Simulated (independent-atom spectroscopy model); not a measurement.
# Angle-resolved photoemission from 2.6 nm SiO₂ on InP

Model calculation of the angle-resolved photoelectron peak ratio of a uniform film on a substrate, with effective attenuation lengths from TPP-2M inelastic mean free paths (nominal band gaps) corrected for elastic scattering by the single-scattering albedo, Dirac-Hartree-Slater cross sections, magic-angle geometry in the dipole approximation. Angles are from the surface normal. Film SiO₂ (2.05 g/cm³) on InP (4.81 g/cm³), photon energy 9251.7 eV, peaks Si 1s (film) and In 2p3/2 (substrate).

Attenuation lengths: 15.5 nm for the film peak in the film, 12.0 nm for the substrate peak in the film and 8.48 nm in the substrate.

The ratio is R = R∞·[1 − exp(−d/(L_f cos θ))]/exp(−d/(L_s cos θ)), with L_f and L_s the first two lengths and R∞ = 0.3125 the ratio of the bulk signals, which holds the third.

| emission angle (°) | film/substrate ratio |
| --- | --- |
| 0 | 0.0598 |
| 10 | 0.0609 |
| 20 | 0.0642 |
| 30 | 0.0705 |
| 40 | 0.0814 |
| 45 | 0.0895 |
| 50 | 0.100 |
| 55 | 0.115 |
